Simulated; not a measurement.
**Relaxing a structure of Zr**

The start is a generated cell, Zr built in the bcc structure type. A full variable-cell relaxation at zero pressure is run with r2SCAN (plane waves to 500 eV, PAW, scalar-relativistic). The first steps use a coarse 13×13×13 k-mesh.

Input geometry:
```
CELL_PARAMETERS angstrom
     -1.79785     1.79785     1.79785
      1.79785    -1.79785     1.79785
      1.79785     1.79785    -1.79785
ATOMIC_POSITIONS crystal
  Zr 0.00000 0.00000 0.00000
```

### Question
How do the shortest distances between atoms change?

### Answer
The closest pairs of elements (up to four, under 3.6 Å), start → end: Zr–Zr 3.11 → 3.10 Å.

### Question
What band gap does the relaxed structure have at this level?

### Answer
Zero (metallic).

The space group stays Im-3m (No. 229) (the run could not lower it); the end is bcc (W type), with 1 atom in the primitive cell. Final values are on a 18×18×18 k-mesh of the relaxed cell. No spin polarisation in the result.

The run could not lose the symmetry of its start.

This is a known allotrope of Zr, reached from a generated start. Known forms of Zr include space group No. 194.
